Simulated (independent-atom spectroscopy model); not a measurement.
Calculated for a thin film: kinematic factor at the mean atomic weight, Rutherford cross section in the laboratory frame with L'Ecuyer screening, area = atoms × cross section. Energy loss, isotope splitting and nuclear resonances are left out, resolution is ideal, and atoms about as light as the ion give no peak. Conditions: 2.3 MeV ⁴He ions, scattering angle 165°.

Problem. Every element of the compound shows at least one peak. Which elements are present, and in what ratio?

```
energy (keV)  relative intensity
        1380                26.1
        1941               100.0
```

In this model the signal per atom, relative to the largest, is 0.131 for the peak at 1380, 1.00 for the peak at 1941.

Solution. NbP₂. Assignments: 1380 P, 1941 Nb. Intensity over signal per atom gives P 26.1/0.131 ≈ 200, Nb 100.0/1.00 ≈ 100, in the ratio 2 : 1.
